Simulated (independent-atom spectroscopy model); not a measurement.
# Microprobe k-ratios of Ba₂MgGe₂O₇

Material: Ba₂MgGe₂O₇, density 4.68 g/cm³ (from a DFT-relaxed cell). k-ratios are calculated against notional pure-element standards by Monte Carlo with 8000 tracks; absorption is included, secondary fluorescence is not, and H to Be give no line. Absorption of lines under 1 keV comes from tables that are poor there, so their k-ratios are uncertain by tens of per cent; lines near an edge of the matrix are ill-defined too.

Beam 10 keV at normal incidence, take-off angle 40°.

```tsv
line	mass share (%)	k-ratio	k / mass fraction	escaping fraction	mean depth (nm)
Ba Lα	49.4	0.409	0.83	0.97	140
Mg Kα	4.4	0.0297	0.68	0.52	190
Ge Lα	26.1	0.172	0.66	0.57	200
O Kα	20.1	0.181	0.90	0.56	210
```

Run: 0.52 s of CPU time on 1 thread of Intel(R) Xeon(R) Processor @ 2.60GHz (shared host), peak memory 0.87 GiB. The time includes the standards where they had not yet been cached.
